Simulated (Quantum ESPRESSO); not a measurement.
# Quadrupole interaction in RbSrCO$_{3}$F (changed cell)

```
CELL_PARAMETERS angstrom
      5.32109     0.00000     0.00000
     -2.66055     4.60820     0.00000
      0.00000     0.00000     4.96258
ATOMIC_POSITIONS crystal
  Rb 0.66667 0.33333 0.00000
  Sr 0.00000 0.00000 0.50000
  C  0.33333 0.66667 0.50000
  O  0.47411 0.94821 0.50000
  O  0.47411 0.52589 0.50000
  O  0.05179 0.52589 0.50000
  F  0.00000 0.00000 0.00000
```
The cell was made here from a computed Materials Project entry: strained by +2 % along the unique axis and by -1 % across it, atoms relaxed (PBE without dispersion, pw.x of a modified build of Quantum ESPRESSO, symmetry kept). The parent is RbSrCO3F in P-6m2; whether this form has been observed was not checked. Stability against distortions was not tested.

Convention: |Vzz| is the largest principal value, η_Q = (Vxx − Vyy)/Vzz, |C_Q| = |eQVzz/h|. Cores are frozen. Against all-electron runs on small test molecules, this scheme's |Vzz| missed by +9 % on C, −2 to +6 % on O, −6 to +4 % (−29 % in KF) on F. Rb, Sr had no test against all-electron runs. Where η passes 0.9 the sign of Vzz means little.

Quadrupole moments taken as inputs (sizes, barn, from the tables of PySCF and pymatgen): ⁸⁵Rb 0.276, ⁸⁷Sr 0.305, ¹⁷O 0.0256.

**Question.** What do the calculations give at each independent site (field gradients by the PAW reconstruction of the field gradient on a scalar-relativistic PBE ground state (Quantum ESPRESSO, JTH datasets), 22.5 Ha, k-mesh 5×5×5 through Γ)?

**Answer.** 
```tsv
site	site symmetry	Vzz (10²¹ V/m²)	η_Q	∣C_Q∣ (MHz)
Rb (atom 1)	-6m2	-3.79	0.00	25.3 (⁸⁵Rb)
Sr (atom 2)	-6m2	1.24	0.00	9.14 (⁸⁷Sr)
C (atom 3)	-6m2	3.63	0.00	–
O (atoms 4, 5, 6)	mm2	10.99	0.92	6.80 (¹⁷O)
F (atom 7)	-6m2	1.03	0.00	–
```
